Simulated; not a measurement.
Convex hull of Zn–S

Level of theory: DFT PBE, scalar-relativistic, plane waves, PAW. All cells share a 420 eV cutoff and Γ-centred k meshes spaced at most about 0.3 Å⁻¹ (about 0.25 or finer for metals, 2π included). No spin polarisation.

The zero of energy is the elements' standard structures at the same level; no fitted shifts are applied.

Temperature and zero-point effects are left out. Weakly bound directions are ill-defined at this level, which has no dispersion term (Zn3S4 Cmmm, Zn2S3 R-3m, ZnS3 Pm). Kohn–Sham gaps at this level usually fall short of measured ones. The reference form of S is held partly by dispersion forces, which this level lacks.

Database cells and invented structures were relaxed alike (other known phases may be missing); the table has the lowest at each composition (cells that fell apart into unbonded atoms are left out). Materials Project cells can be hypothetical. The lowest database cells of Zn (-0.004) and S (-0.001) lie slightly below the reference, and the hull starts from those values.

| phase | lowest structure | reached from | V (Å³/atom) | ΔE_f (eV/atom) | above hull (eV/atom) | gap on mesh (eV) |
| --- | --- | --- | --- | --- | --- | --- |
| Zn3S | I4/mmm (No. 139) | TiAl3 (D0_22) type (I4/mmm) | 18.1 | 0.016 | 0.429 | 0.00 |
| Zn2S | P3_121 (No. 152) | anti-quartz type (P3_121) | 26.9 | -0.235 | 0.314 | 1.33 |
| ZnS | F-43m (No. 216) | a cell as deposited in COD | 20.2 | -0.822 | 0.000 | 2.02 |
| Zn3S4 | Cmmm (No. 65) | random cell with space group Cmmm | 24.1 | 0.029 | 0.734 | 0.00 |
| Zn2S3 | R-3m (No. 166) | tetradymite type (R-3m) | 17.3 | -0.143 | 0.515 | 0.00 |
| ZnS2 | Pa-3 (No. 205) | a Materials Project cell | 18.0 | -0.373 | 0.176 | 1.45 |
| ZnS3 | Pm (No. 6) | a relaxed cell, shaken at random and relaxed again | 27.8 | -0.116 | 0.295 | 1.19 |

On the hull of the phases computed: ZnS.

ZnS2 in this cell would release 176 meV/atom by parting into 33.3 % S + 66.7 % ZnS (shares of atoms). ZnS3 in this cell would release 295 meV/atom by parting into 50.0 % S + 50.0 % ZnS (shares of atoms). Zn2S in this cell would release 0.31 eV/atom by parting into 33.3 % Zn + 66.7 % ZnS (shares of atoms). Some structure types and database cells were kept out of the candidates from the start, so a known form may be missing.
